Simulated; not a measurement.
hypothetical SiO2 (CdI2 type)

```
SiO2
1.0
    2.69841     0.00000     0.00000
   -1.34920     2.33689     0.00000
    0.00000     0.00000     5.56726
Si O
1 2
Cartesian
  0.00000   0.00000   0.00000
  1.34920   0.77896   0.91573
  0.00000   1.55793   4.65152
```

The slice is a (0001) plane (indices of the conventional cell) through the point (0.000, 0.000, 0.000) (fractional), spanned by u = [110] and v = [1 -1 0] in vectors of this cell: u (2.70 Å) and v (4.67 Å, at 90° to u). It covers one period; positions are fractions (u, v).

Method: PBE (plane waves to 420 eV, PAW, scalar-relativistic). k mesh 14×14×6. Near the nuclei the fields are pseudised (PAW); where an atom keeps semicore shells as valence, they peak there. SiO2 was placed on the CdI2 prototype; in this space group it isn't among the measured cells at hand, so it is a hypothetical phase, unless it forms under other conditions; the measured cells at hand have space group No. 92 or 136 or 152 or 180 (the last is β-quartz, a high-temperature phase). SiO2 was relaxed with its symmetry unable to fall.

### Question
Sketch the valence electron density on this plane as a map.

### Answer
```tsv
v \ u	0.00	0.14	0.29	0.43	0.57	0.71	0.86
0.92	-0.8	-0.5	-0.3	-0.3	-0.3	-0.3	-0.5
0.83	-0.4	-0.4	-0.4	-0.3	-0.3	-0.4	-0.4
0.75	-0.3	-0.4	-0.4	-0.3	-0.3	-0.4	-0.4
0.67	-0.3	-0.3	-0.4	-0.4	-0.4	-0.4	-0.3
0.58	-0.3	-0.3	-0.4	-0.7	-0.7	-0.4	-0.3
0.50	-0.4	-0.4	-0.5	-1.1	-1.1	-0.5	-0.4
0.42	-0.3	-0.3	-0.4	-0.7	-0.7	-0.4	-0.3
0.33	-0.3	-0.3	-0.4	-0.4	-0.4	-0.4	-0.3
0.25	-0.3	-0.4	-0.4	-0.3	-0.3	-0.4	-0.4
0.17	-0.4	-0.4	-0.4	-0.3	-0.3	-0.4	-0.4
0.08	-0.8	-0.5	-0.3	-0.3	-0.3	-0.3	-0.5
0.00	-1.2	-0.8	-0.4	-0.4	-0.4	-0.4	-0.8
```

Values: log₁₀ of the valence density in e/Å³. The scale is logarithmic, as a density can span decades between atoms and voids.
